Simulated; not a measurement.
A plane-wave DFT run (scalar-relativistic PAW potentials unless the input names others): input and command.

```yaml
crystal:
  lattice:
    - [3.8601906154, 0.0, 0.0]
    - [0.0, 3.8601906154, 0.0]
    - [0.0, 0.0, 24.4591339217]
  atoms:
    - { symbol: In, position: [0.5, 0.5, 0.3475184374] }
    - { symbol: P, position: [0.0, 0.0, 0.3475184374] }
    - { symbol: In, position: [0.0, 0.0, 0.4595515666] }
    - { symbol: P, position: [0.5, 0.5, 0.4573190961] }
    - { symbol: In, position: [0.5, 0.5, 0.5659305434] }
    - { symbol: P, position: [0.0, 0.0, 0.5722086553] }
    - { symbol: Br, position: [0.1666666667, 0.1666666667, 0.6513977097] }
basis:
  ecutwfc: "450 eV"
kpoints:
  mp_grid: { grid: [8, 8, 1] }
hamiltonian:
  xc: revpbe
scf:
  occupations: { method: gaussian, width: 0.1 }
output:
  forces: true
  eigenvalues: true
  stress: true
efield:
  axis: 3
  dipole_correction: true
  ramp_width: 0.04
```

```bash
dft run input.yaml --threads 2 --pin off --max-ram 5120MiB --backend cpu --events-out ev --progress --plain --runs-dir out
```

Abridged log:
```
Pseudopotentials: kind: paw
Pseudopotential: In, paw, valence charge 13, recommended cutoff 420 eV (normal)
Pseudopotential: P, paw, valence charge 5, recommended cutoff 420 eV (normal)
Pseudopotential: Br, paw, valence charge 7, recommended cutoff 420 eV (normal)
Functional definition: revPBE
Crystal: 7 atoms, lattice volume = 364.467 Å³
Basis set: ecut = 450 eV, 7917 PW (Γ), exchange–correlation on 54×54×360 points (8 copies of the dense FFT grid, shifted against one another)
Bands: 38, of which v1, the nominal top of the filled ones, is band 31 counted from 1 (30 counted from 0)
Symmetry: 2 space group operations
Space group: Cm (ITA 8), of the structure as read, at distance tolerance 7.1e-5 Å
k-points: 21 of 64 (time reversal used)
Initial density: superposition of atomic densities (neutral atoms: chi_scale 0, normalization atom), corrected by the library's trained network
Initial wavefunctions: pseudopotential atomic-orbital guess
Functional: x = revpbe(κ = 1.245, μ = 0.21951497), c = pbe(β = 0.06672455)
SCF iter   1: F=—  HF=-21872.303938 eV  |F-HF|=—  |Δ(HF+E_count)|=         —  Δρ=2.79e-3  dr2=3.80e-1  ethr=1.77e-3  p=0.031 e·Å  D=1.55e-2 V/Å  ΔV_dip=-0.38 eV  dr2_dipole=1.12e-1  V_vac-E_F(+/−)=4.06/4.44 eV  ⟨swp⟩=11.5  Hψ=4904  notcnv=0
efield: sawtooth ramp at fractional position 0.9795 (placed from the atoms, in the widest stretch of the axis that holds none; the zero of the levels goes with the place), width 0.0400; the density the first Hamiltonian is built on has a dipole p = 0.031 e·Å; the dipole correction subtracts the counter field D = 1.55e-2 V/Å, which shifts the + side's vacuum level by -0.38 eV against the − side's; the planar-averaged density in the ramp window peaks in size at 1.2e-5 e/Å³
SCF iter   2: F=—  HF=-21872.291978 eV  |F-HF|=—  |Δ(HF+E_count)|=   1.20e-2  Δρ=1.76e-3  dr2=2.66e-2  ethr=6.23e-4  p=0.027 e·Å  D=1.35e-2 V/Å  ΔV_dip=-0.33 eV  dr2_dipole=1.28e-3  V_vac-E_F(+/−)=4.03/4.36 eV  ⟨swp⟩=2.3  Hψ=1081  notcnv=0  defer=47
SCF iter   3: F=—  HF=-21872.287478 eV  |F-HF|=—  |Δ(HF+E_count)|=   4.50e-3  Δρ=9.65e-4  dr2=1.39e-2  ethr=4.36e-5  p=0.034 e·Å  D=1.70e-2 V/Å  ΔV_dip=-0.41 eV  dr2_dipole=1.21e-3  V_vac-E_F(+/−)=3.94/4.36 eV  ⟨swp⟩=2.3  Hψ=1494  notcnv=0  defer=47
SCF iter   4: F=—  HF=-21872.285516 eV  |F-HF|=—  |Δ(HF+E_count)|=   1.96e-3  Δρ=2.67e-4  dr2=1.03e-3  ethr=2.29e-5  p=0.033 e·Å  D=1.64e-2 V/Å  ΔV_dip=-0.40 eV  dr2_dipole=2.30e-4  V_vac-E_F(+/−)=3.94/4.35 eV  ⟨swp⟩=3.0  Hψ=1541  notcnv=0  defer=47
SCF iter   5: F=—  HF=-21872.285392 eV  |F-HF|=—  |Δ(HF+E_count)|=   1.25e-4  Δρ=6.28e-5  dr2=1.30e-4  ethr=1.69e-6  p=0.033 e·Å  D=1.65e-2 V/Å  ΔV_dip=-0.40 eV  dr2_dipole=4.80e-5  V_vac-E_F(+/−)=3.95/4.35 eV  ⟨swp⟩=2.5  Hψ=1202  notcnv=0  defer=47
SCF iter   6: F=—  HF=-21872.285391 eV  |F-HF|=—  |Δ(HF+E_count)|=   4.18e-7  Δρ=2.19e-5  dr2=6.98e-6  ethr=2.13e-7  p=0.034 e·Å  D=1.66e-2 V/Å  ΔV_dip=-0.41 eV  dr2_dipole=2.50e-6  V_vac-E_F(+/−)=3.94/4.35 eV  ⟨swp⟩=1.5  Hψ=941  notcnv=0  defer=47
SCF iter   7: F=—  HF=-21872.285484 eV  |F-HF|=—  |Δ(HF+E_count)|=   9.31e-5  Δρ=6.93e-6  dr2=2.83e-7  ethr=1.14e-8  p=0.034 e·Å  D=1.67e-2 V/Å  ΔV_dip=-0.41 eV  dr2_dipole=1.02e-8  V_vac-E_F(+/−)=3.94/4.35 eV  ⟨swp⟩=2.0  Hψ=1288  notcnv=0  defer=43
SCF iter   8: F=-21872.285484 eV  HF=-21872.285484 eV  |F-HF|=7.65e-9  |Δ(HF+E_count)|=   1.25e-7  Δρ=2.56e-6  dr2=3.55e-8  ethr=1.64e-10  p=0.034 e·Å  D=1.67e-2 V/Å  ΔV_dip=-0.41 eV  dr2_dipole=2.27e-9  V_vac-E_F(+/−)=3.94/4.35 eV  ⟨swp⟩=16.0  Hψ=5021  notcnv=0
SCF 1 converged in 8 iterations: F = -21872.285484 eV  dr2 = 3.55e-8
SCF converged after 8 iterations
Free energy (F): -21872.285484 eV
Harris-Foulkes:  -21872.285484 eV  (|F-HF|=7.65e-9)
Internal energy: -21872.272238 eV  (E = F + TS)
E sigma→0 (E₀):  -21872.278861 eV
Entropy (-TS):   -0.013246 eV (-1.892 meV/atom)
Fermi energy:    1.396781 eV
Dipole field:    D = 0.016747 V/Å  (p = 0.033732 e·Å, saw-weighted, corrected)
Work function:   Φ+ = 3.9398 eV   Φ− = 4.3494 eV
Levels:          The Fermi level and band energies are counted from a zero that moves with the ramp; work functions are not
--- Forces (eV/Å), atoms counted from 1 ---
  atom   1  In    -0.00322676    -0.00322676    -0.14737390
  atom   2  P      0.04400811     0.04400811    -0.39696091
  atom   3  In    -0.00168090    -0.00168090    -1.14908346
  atom   4  P      0.08048706     0.08048706     0.47224386
  atom   5  In     0.59877802     0.59877802    -0.86939208
  atom   6  P     -1.31626063    -1.31626063    -2.06001573
  atom   7  Br     0.59789641     0.59789641     4.15054670
--- Stress (GPa, compression-positive) ---
        1.975066       0.786784       0.272746
        0.786784       1.975066       0.272746
        0.272746       0.272746       5.716181
  P = ⅓ Tr σ = 3.2221 GPa (32.221 kbar)
```

Apart from outputs and empty bands, the input differs from a reference run on usual settings in basis.ecutwfc: 420 → "450 eV"; hamiltonian.xc: "pbesol" → "revpbe". The reference, at the same geometry (not necessarily relaxed), gave pressure 1.37 GPa (averaged over a cell that holds vacuum), largest force 3.686 eV/Å, no gap on the mesh. This run converged in 8 SCF iterations (reference: 8) with a total energy on another zero, pressure 3.22 GPa (averaged over a cell that holds vacuum), largest force 4.236 eV/Å, no gap on the mesh.

The run took 18 s on 2 threads of Intel(R) Xeon(R) Platinum 8488C (Sapphire Rapids), with other jobs on the host, peak memory 0.72 GiB.